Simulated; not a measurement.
Here is the system:

Ti₃C₂O₂:
```xyz
7
Lattice="3.0112 0.0000 0.0000 -1.5056 2.6078 0.0000 0.0000 0.0000 9.7989" Properties=species:S:1:pos:R:3 pbc="T T T"
O      0.0000     0.0000     6.3326
Ti     0.0000     1.7385     7.2451
C      1.5056     0.8693     8.5512
Ti     0.0000     0.0000     0.0000
C      0.0000     1.7385     1.2478
Ti     1.5056     0.8693     2.5539
O      0.0000     0.0000     3.4664
```

This is the PBE+D3(BJ)-relaxed structure.

**Question.** All from plane-wave PAW PBE+D3(BJ), unless another level is named. Give the electronic character.

**Answer.** metallic (no gap).

**Question.** Give the formation energy from the elements (no fitted shifts).

**Answer.** -1.68 eV/atom.

**Question.** And the density of states at the Fermi level?

**Answer.** 0.15 states/eV per atom (mean over ±0.08 eV).

Space group P-3m1. The start of the workflow was typed in or built on a structure type; neither database checked (COD, Materials Project) lists it. Its standing as an ambient phase is unchecked. Symmetry was held in the PBE+D3(BJ) relaxation; whether a distortion lowers the energy is not shown. The workflow began spin-polarised and lost its moments. The compound may be a true metal, but semilocal functionals without U, or a wrong spin order, can also close a gap. The references are the lowest solids computed at this level, not always the standard phases (solids in place of the gases).

Potentials: the later of the program's two PAW sets.
